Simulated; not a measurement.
**Si2W: C on the Si sites**

All numbers below come from DFT PBEsol, scalar-relativistic, plane waves, PAW. (420 eV cutoff, 10×10×8 k-mesh, Gaussian smearing of 0.10 eV, no spin polarisation)

The relaxed crystal:

```
CELL_PARAMETERS angstrom
1.60125 -1.60125 3.90787
1.60125 -1.60125 -3.90787
3.20250 3.20250 0.00000
ATOMIC_POSITIONS crystal
Si 0.33450 0.66550 0.00000
Si 0.83450 0.16550 0.50000
Si 0.66550 0.33450 0.00000
Si 0.16550 0.83450 0.50000
W 0.50000 0.50000 0.50000
W 0.00000 0.00000 0.00000
```

C takes some of the 4 Si sites (atoms counted from 1 in the order above); cell and atoms are relaxed within the symmetry of each ordered start. The mixing energy is per mixed site over the two end members in this structure and cell, which needn't be the stable phases, so a gain doesn't show that the mixture is stable. These are small ordered cells, not random alloys.

Spin–orbit coupling is left out, which can shift energies with elements as heavy as these.

End members: Si2W at 13.36 Å³/atom and WC2 at 9.01 Å³/atom.

Question: Do Si and C mix with a gain or a cost in energy here?

Answer: With a cost in all cells computed: 276.6 meV/site at x = 0.250 (sites 3), 181.9 meV/site at x = 0.500 (sites 3 4), 522.8 meV/site at x = 0.500 (sites 2 3), 287.4 meV/site at x = 0.750 (sites 2 3 4).

Question: How well does Vegard's rule hold for the volume?

Answer: The excess over the straight line is +4.62 % at x = 0.250, +4.50 % at x = 0.500, +0.80 % at x = 0.500, +5.56 % at x = 0.750.

Cost: 6 runs of about 26 core-minutes in all, on Intel Xeon Platinum 8259CL (Skylake/Cascade Lake) (shared hosts).